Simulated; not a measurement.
TaGa₃ (Cu3Au type), relaxed and computed with several functionals (plane waves, PAW).

| functional | a (Å) | ΔH_f (eV/atom) | B₀ by P(V) fit (GPa) |
|---|---|---|---|
| r²SCAN | 3.989 | 0.03 | 125 |
| PBEsol | 3.977 | -0.03 | 126 |
| PBE | 4.037 | 0.03 | 112 |

Constructed cells (a structure type filled with these elements, in neither database checked): TaGa3, Cu3Au type. Unstable at this level: TaGa3, Cu3Au type with r²SCAN; TaGa3, Cu3Au type with PBEsol. All cells were relaxed under the symmetry of their starts (and spin orders); stability against distortions was not tested throughout. Rows with no word on spin ran without spin polarisation. Spin–orbit coupling is left out wherever it is not named.

Potentials: the earlier of the program's two PAW sets. The files were generated under PBE; for other functionals the program regenerates the frozen cores, and for LDA and PBEsol the local potential too.

The program is a plane-wave DFT code.

Formation energies count from the lowest solids of the elements computed at the same level, not from gases.
